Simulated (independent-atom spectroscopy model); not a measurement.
Model calculation of the refractive index n = 1 − δ + i β from Henke atomic scattering factors, independent atoms; the tables cover 30 eV to 30 keV.

The intended calculation: Ag₅IO₆, density 7.371 g/cm³, photon energy 9251.7 eV.

Task: This was typed. What does the program do?

```yaml
formula: Ag6IO5
density: 7.371   # g/cm3
photon_energy: 9251.7   # eV
```

Result: It runs and returns δ = 1.573e-05, β = 1.077e-06. The atom counts were typed in reverse order, Ag₆IO₅ for Ag₅IO₆. The sound input gives δ = 1.580e-05 and β = 1.051e-06.
